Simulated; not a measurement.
# Notes on Cu2RuC2N4

```
CELL_PARAMETERS angstrom
3.21995 0.00712 0.03193
1.60263 -3.19313 0.12981
-0.10033 0.34642 -9.97029
ATOMIC_POSITIONS crystal
N 0.39790 0.23866 0.61850
N 0.62595 0.74715 0.11441
N 0.61382 0.78712 0.38777
N 0.38997 0.23387 0.88973
C 0.38690 0.21830 0.74438
C 0.63951 0.75213 0.25507
Cu 0.98482 0.00502 0.00069
Cu 0.99259 0.01199 0.49926
Ru 0.31889 0.27743 0.16229
```

Level: RPBE, no spin polarisation; 420 eV; 6×6×2 Γ-centred mesh; gaussian occupations (width 0.0882 eV); the program, fixed geometry.

Question: What is the formation energy?

Answer: 1.18 eV an atom against the elements' usual phases (free molecules for gases, crystals otherwise, with no correction for O₂ or N₂), so at this geometry it isn't bound against them. Relaxing would lower it.

Question: Is there a gap?

Answer: It is a metal, with about 4.9 states/eV a cell as the mean within 0.25 eV of the Fermi level, mostly Ru d (35 %), N p (32 %) and Cu d (21 %).

Question: What does the stress say?

Answer: The pressure is 6.1 GPa (compression positive), so with the atoms held at these fractions the cell would first expand; the forces are large, so a full relaxation may end otherwise. The principal stresses -13.5, 5.5, 26.2 GPa differ, so its shape would change too.

Question: Which atom feels the largest force, and which way?

Answer: The largest is on Ru9: 7.99 eV/Å, components (0.52, -7.80, -1.64). It makes 171° with the line to a nearest neighbour, N2 at 1.74 Å, pointing away from it.

Origin: a cell with a point defect, so it need not be a known compound. Caveats: many states at the Fermi level without spin polarisation, so a magnetic state may lie lower; the k mesh is coarse if the cell is a metal; atoms or cell far from equilibrium; forces of this functional can be a tenth off on these datasets.

Run time: the run behind this (9 atoms in its input) took 74 s on 2 threads (processor not recorded). The program was a development build.
